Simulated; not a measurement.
# Cs3Tl2Cl9: do the settings matter for the field gradients?

This input was run with an electronic-structure code:

```yaml
crystal:
  lattice:
    - [6.3978358814, 3.6937922684, 6.0991798393]
    - [-6.3978358814, 3.6937922684, 6.0991798393]
    - [0.0, -7.3875845367, 6.0991798393]
  atoms:
    - { symbol: Cs, position: [0.417, 0.083, 0.75] }
    - { symbol: Cs, position: [0.75, 0.417, 0.083] }
    - { symbol: Cs, position: [0.083, 0.75, 0.417] }
    - { symbol: Cs, position: [0.583, 0.917, 0.25] }
    - { symbol: Cs, position: [0.917, 0.25, 0.583] }
    - { symbol: Cs, position: [0.25, 0.583, 0.917] }
    - { symbol: Tl, position: [0.848, 0.848, 0.848] }
    - { symbol: Tl, position: [0.652, 0.652, 0.652] }
    - { symbol: Tl, position: [0.152, 0.152, 0.152] }
    - { symbol: Tl, position: [0.348, 0.348, 0.348] }
    - { symbol: Cl, position: [0.903, 0.597, 0.75] }
    - { symbol: Cl, position: [0.75, 0.903, 0.597] }
    - { symbol: Cl, position: [0.597, 0.75, 0.903] }
    - { symbol: Cl, position: [0.097, 0.403, 0.25] }
    - { symbol: Cl, position: [0.403, 0.25, 0.097] }
    - { symbol: Cl, position: [0.25, 0.097, 0.403] }
    - { symbol: Cl, position: [0.086, 0.926, 0.745] }
    - { symbol: Cl, position: [0.745, 0.086, 0.926] }
    - { symbol: Cl, position: [0.926, 0.745, 0.086] }
    - { symbol: Cl, position: [0.574, 0.414, 0.755] }
    - { symbol: Cl, position: [0.414, 0.755, 0.574] }
    - { symbol: Cl, position: [0.755, 0.574, 0.414] }
    - { symbol: Cl, position: [0.914, 0.074, 0.255] }
    - { symbol: Cl, position: [0.074, 0.255, 0.914] }
    - { symbol: Cl, position: [0.255, 0.914, 0.074] }
    - { symbol: Cl, position: [0.426, 0.586, 0.245] }
    - { symbol: Cl, position: [0.586, 0.245, 0.426] }
    - { symbol: Cl, position: [0.245, 0.426, 0.586] }
kpoints:
  mp_grid: { grid: [3, 3, 3] }
scf:
  occupations: { method: gaussian, width: 0.01 }
hamiltonian:
  xc: pbe
  pseudopotentials: { kind: paw }
output:
  forces: true
  stress: true
  populations: true
  efg:
    quadrupole_moments_barn: { Cs: -0.00343, Cl: -0.08112 }
    contact_densities: true
accuracy: medium
```

It converged. Of its output the block on the nuclei alone is shown, without the SCF iterations, energies, forces and stress (one atom of each set):

```
--- PAW observables at the nuclei: V_zz in 10²¹ V/m², potentials from the cell's mean, atoms counted from 1 ---
  atom   1  Cs V_zz =    -2.533966   η = 0.7541   by run symmetry: allowed   C_q = +0.2102 MHz
            electrostatic potential = -9373.346298 V   contact ρ = 1900600.528251 e/Å³
  atom   7  Tl V_zz =    +3.204915   η = 0.0000   by run symmetry: allowed
            electrostatic potential = -17126.570184 V   contact ρ = 15282891.644631 e/Å³
  atom  11  Cl V_zz =   -10.439000   η = 0.2913   by run symmetry: allowed   C_q = +20.4758 MHz
            electrostatic potential = -1774.681053 V   contact ρ = 24096.909880 e/Å³
  atom  17  Cl V_zz =   +17.749982   η = 0.1223   by run symmetry: allowed   C_q = -34.8161 MHz
            electrostatic potential = -1775.404155 V   contact ρ = 24096.279703 e/Å³
```

Problem. Can these gradients be trusted, and how do they compare with a run on standard settings?

Solution. They agree with the standard run. Against the standard input the change is `scf.occupations.method`: fermi_dirac → gaussian; `scf.occupations.width`: 0.02 → 0.01; `accuracy`: not typed → medium. A site carries the number of its first atom; V_zz in 10²¹ V/m².

```
site  V_zz standard  η standard  V_zz here  η here
  Cs          -2.53        0.75      -2.53    0.75
  Tl           3.20        0.00       3.20    0.00
Cl11         -10.44        0.29     -10.44    0.29
Cl17          17.75        0.12      17.75    0.12
```

All printed values agree. The gap of 2.3 eV is far wider than the smearing, so the levels stay full or empty whatever the smearing's form; with a small gap this would fail. SCF iterations: 6 and 6.

On the reference run: The largest force is 1.1 eV/Å, so the atoms aren't at the calculated equilibrium and relaxing them would move these values. Spin–orbit coupling is left out, which by the program's warning shifts gradients at and beside heavy atoms such as Tl by some per cent, and by up to a factor of two.

Of two timed runs behind this (inputs of 28 atoms), the shorter needed 56 s of wall time and the longer 62 s, on 2 threads of Arm Neoverse V1. Launch command: `dft run input.yaml --threads 2 --pin off --max-ram 5120MiB --backend cpu --events-out ev --progress --plain --runs-dir out`. The hosts were shared, so the times are rough. The program was a development build.
